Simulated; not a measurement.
**KZnPO₄: a ladder of calculations**

Cell of run 1: a structure deposited in the COD.

```cif
data_structure
_symmetry_space_group_name_H-M 'P 1'
_symmetry_Int_Tables_number 1
_cell_length_a 8.7305
_cell_length_b 9.1651
_cell_length_c 5.3539
_cell_angle_alpha 90.000
_cell_angle_beta 90.000
_cell_angle_gamma 90.000
_cell_volume 428.40
loop_
_atom_site_label
_atom_site_type_symbol
_atom_site_fract_x
_atom_site_fract_y
_atom_site_fract_z
_atom_site_occupancy
K1 K 0.00270 0.19180 0.00000 1
K2 K 0.99730 0.80820 0.50000 1
K3 K 0.49730 0.69180 0.50000 1
K4 K 0.50270 0.30820 0.00000 1
Zn5 Zn 0.32460 0.08120 0.51640 1
Zn6 Zn 0.67540 0.91880 0.01640 1
Zn7 Zn 0.17540 0.58120 0.01640 1
Zn8 Zn 0.82460 0.41880 0.51640 1
P9 P 0.20460 0.41400 0.52600 1
P10 P 0.79540 0.58600 0.02600 1
P11 P 0.29540 0.91400 0.02600 1
P12 P 0.70460 0.08600 0.52600 1
O13 O 0.27100 0.27200 0.42500 1
O14 O 0.72900 0.72800 0.92500 1
O15 O 0.22900 0.77200 0.92500 1
O16 O 0.77100 0.22800 0.42500 1
O17 O 0.72000 0.55300 0.28400 1
O18 O 0.28000 0.44700 0.78400 1
O19 O 0.78000 0.05300 0.78400 1
O20 O 0.22000 0.94700 0.28400 1
O21 O 0.03510 0.39600 0.55100 1
O22 O 0.96490 0.60400 0.05100 1
O23 O 0.46490 0.89600 0.05100 1
O24 O 0.53510 0.10400 0.55100 1
O25 O 0.75000 0.45700 0.86200 1
O26 O 0.25000 0.54300 0.36200 1
O27 O 0.75000 0.95700 0.36200 1
O28 O 0.25000 0.04300 0.86200 1
```

Atom numbers follow the list; atoms alike are taken as one site, whose name carries the number of the first.

Relaxed positions (PBE, cell held):

```
CELL_PARAMETERS angstrom
8.73050 0.00000 0.00000
0.00000 9.16510 0.00000
0.00000 0.00000 5.35390
ATOMIC_POSITIONS crystal
K 0.00400 0.22459 0.02624
K 0.99600 0.77541 0.52624
K 0.49600 0.72459 0.52624
K 0.50400 0.27541 0.02624
Zn 0.31134 0.08983 0.51867
Zn 0.68866 0.91017 0.01867
Zn 0.18866 0.58983 0.01867
Zn 0.81134 0.41017 0.51867
P 0.20998 0.42568 0.52338
P 0.79002 0.57432 0.02338
P 0.29002 0.92568 0.02338
P 0.70998 0.07432 0.52338
O 0.27847 0.28856 0.39388
O 0.72153 0.71144 0.89388
O 0.22153 0.78856 0.89388
O 0.77847 0.21144 0.39388
O 0.71929 0.55361 0.29007
O 0.28071 0.44639 0.79007
O 0.78071 0.05361 0.79007
O 0.21929 0.94639 0.29007
O 0.03522 0.40902 0.54751
O 0.96478 0.59098 0.04751
O 0.46478 0.90902 0.04751
O 0.53522 0.09098 0.54751
O 0.74623 0.43730 0.86465
O 0.25377 0.56270 0.36465
O 0.75377 0.93730 0.36465
O 0.24623 0.06270 0.86465
```

All runs are DFT with the program (plane waves and PAW, scalar-relativistic unless spin–orbit coupling is named, Γ-centred meshes, Fermi–Dirac smearing where given) in this cell.

Run 1: PBE, atoms as given; 420 eV, 3×3×4 k-points, smearing 0.02 eV.
Run 2: PBE, atoms relaxed; 420 eV, 3×3×4 k-points, smearing 0.02 eV.
Run 3: r2SCAN, at the relaxed atoms; 500 eV, 3×3×4 k-points, smearing 0.02 eV.
Run 4: PBE, gradients read without the response of the cores, at the relaxed atoms; 420 eV, 3×3×4 k-points, smearing 0.02 eV.

| run | Zn V_zz (η) | O13 V_zz (η) | O17 V_zz (η) | O21 V_zz (η) |
| --- | --- | --- | --- | --- |
| 1 | 3.44 (0.46) | 9.90 (0.30) | 8.66 (0.62) | 9.86 (0.17) |
| 2 | 3.03 (0.29) | 9.86 (0.39) | 9.32 (0.54) | 11.12 (0.07) |
| 3 | ? | ? | ? | ? |
| 4 | 2.92 (0.30) | 10.15 (0.39) | 9.59 (0.54) | 11.46 (0.07) |

V_zz in 10²¹ V/m²; 4 of the 7 sets of like atoms are followed.

Problem. Estimate the row of run 3.

Solution. Zn: 3.07 (0.29); O13: 9.91 (0.38); O17: 9.40 (0.51); O21: 11.08 (0.08). It lies nearest to run 2, from whose tensors on these sites it differs by 0.29 at most (largest principal value of the difference, on O17). Taken one at a time, the positions of the atoms (as given or relaxed) move the tensors on these sites by up to 3.76 (largest principal value of the change, on Zn), the response of the cores by 0.34 (O21), the functional (r2SCAN with its higher cutoff) by 0.29 (O17). On some sites the largest principal value moves to another axis from run to run, and the sign of V_zz can flip with it.

With these PAW files V_zz is typically within 2 to 3 % of all-electron values, but misses above 10 % occur on Zn. In runs 1, 3 the atoms aren't at the calculated equilibrium (largest force 1.7, 0.56 eV/Å). 

Cost: 4 timed runs behind this (inputs of 28 atoms) took 2.2 to 8.4 min of wall time each, on one thread of Arm Neoverse V2. Launch command: `dft run input.yaml --threads 1 --pin off --max-ram 3072MiB --backend cpu --events-out ev --progress --plain --runs-dir out`. The hosts were shared, and the program was a development build.
